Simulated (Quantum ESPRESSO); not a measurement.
# Si4Ge3: input and log of a self-consistent run

A calculation, not a measurement. The program is pw.x of Quantum ESPRESSO 7.5 (plane-wave density functional theory). The cell is made up: 7 atoms on a zincblende/diamond lattice with one site empty, with randomly drawn elements, strain and displacements, not relaxed. PseudoDojo standard norm-conserving files (v0.5 for PBE, v0.4.1 for LDA and PBEsol) set the functional; there is no spin polarisation, spin-orbit coupling or dispersion term, and the masses in the input are unused placeholders. A spin-polarised start on this cell or one of its family kept no moment.

Input:

```
&control calculation='scf', pseudo_dir='./dojo.nc.sr.pbe.v0_5.standard.upf', outdir='./o', disk_io='medium', tprnfor=.true., tstress=.true. /
&system ibrav=0, nat=7, ntyp=2, nbnd=39, ecutwfc=77.98206166, nosym=.true., tot_charge=0,
 occupations='smearing', smearing='fd', degauss=0.0073498644
/
&electrons conv_thr=7.350e-09, electron_maxstep=60, /
ATOMIC_SPECIES
Ge 1.0 Ge.upf
Si 1.0 Si.upf
CELL_PARAMETERS angstrom
5.5848 0.042 0.0487
0.0414 5.5126 -0.017
0.0486 -0.0166 5.446
ATOMIC_POSITIONS angstrom
Si 0.0075 -0.0331 0.085
Si 2.786 -0.0011 2.6988
Ge 2.8313 2.7578 0.0404
Si 1.418 1.3627 1.3492
Ge 1.438 4.1629 4.1484
Si 4.267 1.3771 4.2229
Ge 4.2929 4.1265 1.4008
K_POINTS automatic
6 6 6 1 1 1
```

The log is shortened where brackets say so; the opening notice, blank lines, dates and the lines on written files are dropped, and the path of the files is cut. It prints rydbergs, bohrs and kilobars, and counts compression as positive stress.

```
     Program PWSCF v.7.5
     Parallel version (MPI & OpenMP), running on       1 processor cores
     Number of MPI processes:                 1
     Threads/MPI process:                     1
     [start-up lines left out]
     bravais-lattice index     =            0
     lattice parameter (alat)  =      10.5544  a.u.
     unit-cell volume          =    1131.2947 (a.u.)^3
     number of atoms/cell      =            7
     number of atomic types    =            2
     number of electrons       =        58.00
     number of Kohn-Sham states=           39
     kinetic-energy cutoff     =      77.9821  Ry
     charge density cutoff     =     311.9282  Ry
     scf convergence threshold =      7.3E-09
     mixing beta               =       0.7000
     number of iterations used =            8  plain     mixing
     Exchange-correlation= PBE
                           (   1   4   3   4   0   0   0)
     [axes and pseudopotential details left out]
   Cartesian axes
     site n.     atom                  positions (alat units)
         1        Si     tau(   1) = (   0.0013428  -0.0059264   0.0152189  )
         2        Si     tau(   2) = (   0.4988210  -0.0001970   0.4832082  )
         3        Ge     tau(   3) = (   0.5069317   0.4937719   0.0072334  )
         4        Si     tau(   4) = (   0.2538866   0.2439854   0.2415683  )
         5        Ge     tau(   5) = (   0.2574675   0.7453488   0.7427526  )
         6        Si     tau(   6) = (   0.7639875   0.2465637   0.7560915  )
         7        Ge     tau(   7) = (   0.7686247   0.7388316   0.2508070  )
     number of k points=   108  Fermi-Dirac smearing, width (Ry)=  0.0073
     Number of k-points >= 100: set verbosity='high' to print them.
     Dense  grid:   105231 G-vectors     FFT dimensions: (  60,  60,  60)
     Estimated max dynamical RAM per process >     129.43 MB
     Initial potential from superposition of free atoms
     starting charge      57.9951, renormalised to      58.0000
     Starting wfcs are   43 randomized atomic wfcs
     total cpu time spent up to now is       26.6 secs
     per-process dynamical memory:    78.7 Mb
     Self-consistent Calculation
     iteration #  1     ecut=    77.98 Ry     beta= 0.70
     Davidson diagonalization with overlap
     ethr =  1.00E-02,  avg # of iterations =  3.5
     Threshold (ethr) on eigenvalues was too large:
     Diagonalizing with lowered threshold
     Davidson diagonalization with overlap
     ethr =  2.29E-04,  avg # of iterations =  6.6
     total cpu time spent up to now is      206.6 secs
     total energy              =    -569.53576498 Ry
     estimated scf accuracy    <       0.15407241 Ry
     iteration #  2     ecut=    77.98 Ry     beta= 0.70
     Davidson diagonalization with overlap
     ethr =  2.66E-04,  avg # of iterations =  2.0
     total cpu time spent up to now is      258.8 secs
     total energy              =    -569.54660422 Ry
     estimated scf accuracy    <       0.04433758 Ry
     iteration #  3     ecut=    77.98 Ry     beta= 0.70
     Davidson diagonalization with overlap
     ethr =  7.64E-05,  avg # of iterations =  2.1
     total cpu time spent up to now is      320.2 secs
     total energy              =    -569.55769464 Ry
     estimated scf accuracy    <       0.01236916 Ry
     iteration #  4     ecut=    77.98 Ry     beta= 0.70
     Davidson diagonalization with overlap
     ethr =  2.13E-05,  avg # of iterations =  3.3
     total cpu time spent up to now is      378.7 secs
     total energy              =    -569.55988983 Ry
     estimated scf accuracy    <       0.00286353 Ry
     iteration #  5     ecut=    77.98 Ry     beta= 0.70
     Davidson diagonalization with overlap
     c_bands:  1 eigenvalues not converged
     ethr =  4.94E-06,  avg # of iterations =  5.5
     total cpu time spent up to now is      439.3 secs
     total energy              =    -569.56049147 Ry
     estimated scf accuracy    <       0.00013239 Ry
     iteration #  6     ecut=    77.98 Ry     beta= 0.70
     Davidson diagonalization with overlap
     ethr =  2.28E-07,  avg # of iterations =  3.3
     total cpu time spent up to now is      502.7 secs
     total energy              =    -569.56052089 Ry
     estimated scf accuracy    <       0.00002837 Ry
     iteration #  7     ecut=    77.98 Ry     beta= 0.70
     Davidson diagonalization with overlap
     ethr =  4.89E-08,  avg # of iterations =  2.0
     total cpu time spent up to now is      567.7 secs
     total energy              =    -569.56052757 Ry
     estimated scf accuracy    <       0.00000283 Ry
     iteration #  8     ecut=    77.98 Ry     beta= 0.70
     Davidson diagonalization with overlap
     ethr =  4.88E-09,  avg # of iterations =  2.5
     total cpu time spent up to now is      622.2 secs
     total energy              =    -569.56052821 Ry
     estimated scf accuracy    <       0.00000067 Ry
     iteration #  9     ecut=    77.98 Ry     beta= 0.70
     Davidson diagonalization with overlap
     ethr =  1.16E-09,  avg # of iterations =  2.0
     total cpu time spent up to now is      670.0 secs
     total energy              =    -569.56052836 Ry
     estimated scf accuracy    <       0.00000005 Ry
     iteration # 10     ecut=    77.98 Ry     beta= 0.70
     Davidson diagonalization with overlap
     ethr =  8.48E-11,  avg # of iterations =  3.0
     total cpu time spent up to now is      722.6 secs
     End of self-consistent calculation
     Number of k-points >= 100: set verbosity='high' to print the bands.
     the Fermi energy is     6.5006 ev
!    total energy              =    -569.56052838 Ry
     estimated scf accuracy    <          4.1E-09 Ry
     smearing contrib. (-TS)   =      -0.00558189 Ry
     internal energy E=F+TS    =    -569.55494649 Ry
     The total energy is F=E-TS. E is the sum of the following terms:
     one-electron contribution =    -372.14375182 Ry
     hartree contribution      =     217.11239729 Ry
     xc contribution           =    -142.95601894 Ry
     ewald contribution        =    -271.56757301 Ry
     convergence has been achieved in  10 iterations
     Forces acting on atoms (cartesian axes, Ry/au):
     atom    1 type  2   force =    -0.00609778    0.04300590   -0.00754875
     atom    2 type  2   force =     0.01627195    0.02433798    0.03395656
     atom    3 type  1   force =    -0.01119829    0.00336725    0.00419088
     atom    4 type  2   force =    -0.00970504   -0.00191700    0.02217063
     atom    5 type  1   force =     0.01075215   -0.01490252   -0.04181451
     atom    6 type  2   force =     0.00029130   -0.03483325   -0.04974469
     atom    7 type  1   force =    -0.00031429   -0.01905837    0.03878987
     Total force =     0.111084     Total SCF correction =     0.000258
     Computing stress (Cartesian axis) and pressure
          total   stress  (Ry/bohr**3)                   (kbar)     P=        4.24
  -0.00005017  -0.00009551  -0.00018707           -7.38      -14.05      -27.52
  -0.00009551   0.00004517   0.00002733          -14.05        6.64        4.02
  -0.00018707   0.00002733   0.00009145          -27.52        4.02       13.45
     init_run     :     21.45s CPU     26.53s WALL (       1 calls)
     electrons    :    650.74s CPU    696.05s WALL (       1 calls)
     forces       :     11.27s CPU     11.38s WALL (       1 calls)
     stress       :     39.15s CPU     39.31s WALL (       1 calls)
     [timing details left out]
     PWSCF        :  12m 3.61s CPU  12m58.31s WALL
     JOB DONE.
```

In other units: free energy -7749.266 eV for the cell, pressure 0.42 GPa, largest force component 1.279 eV/Å. A rerun of the same cell at another strain at 1347 eV and a 8 x 8 x 8 mesh moved values by no more than 0.006 eV in energy, 0.02 GPa in stress and 0.004 eV/Å in force.